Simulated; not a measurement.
## Replacing Se in AcSe

Method: PBEsol, scalar-relativistic; spin polarisation where moments were expected; PAW, 600 eV, Gaussian smearing of 0.05 eV.

AcSe was relaxed to zero pressure in the antiNiAs structure, built from a prototype.

Symmetry: P6_3/mmc, No. 194, hexagonal system. Conventional cell: a = 4.330 Å, b = 4.330 Å, c = 7.515 Å, α = 90.00°, β = 90.00°, γ = 120.00°. Ac (site symmetry -6m2) is surrounded by 6 Se at 3.13 Å. Se (site symmetry -3m) is surrounded by 6 Ac at 3.13 Å. Neighbours are those within 15 % of a site's shortest distance, so a longer bond may be listed from one end only.

Results for AcSe: a (Å) 4.330, c (Å) 7.515, V (Å³/atom) 30.51, shortest unlike bond (Å) 3.13, gap (eV) metal, B0 (GPa) 67, E_f (eV/atom) -1.86.

Question: All Se is replaced by Te and the cell relaxed again in the same space group. What comes out?

Answer: AcTe: a (Å) 4.539, c (Å) 8.087, V (Å³/atom) 36.07, shortest unlike bond (Å) 3.31, gap (eV) metal, B0 (GPa) 54, E_f (eV/atom) -1.48.

The volume changes by +18.2 %, or +5.7 % in mean length, and the shortest unlike bond by 0.18 Å. The bulk modulus goes from 66.5 to 54.0 GPa, as V^−1.2: with like bonding the larger cell is the softer. The formation energy moves by 0.38 eV/atom, so AcSe is the more strongly bound against its own elements. That goes with its larger difference in electronegativity (Pauling: Se 2.55, Te 2.10, Ac 1.10).

Whether AcSe and AcTe form in this structure isn't claimed. Spin–orbit coupling is left out, which matters for the heaviest elements here. The PAW datasets were made for PBE. E_f is the formation energy from the elements run alike, at 0 K, without zero-point energy or dispersion between the molecules, chains or layers of the solid elements; it is good to about 0.01 eV/atom as a calculation.

All runs used the PAW datasets of the set soft_2.

Wall time of the runs with 4 atoms in the input, where recorded: PBEsol fixed-volume relaxation (8 runs), 12 to 25 s each; PBEsol single point (2 runs), 28 to 37 s each. They ran on 4 threads of Arm Neoverse V1 (where recorded). Launch command of the longest: `dft run input.yaml --threads 4 --pin off --max-ram 4096MiB --backend cpu --events-out ev --progress --plain --runs-dir out`. This isn't a like-for-like benchmark. Some hosts were shared, so the times are rough. The program was a development build.
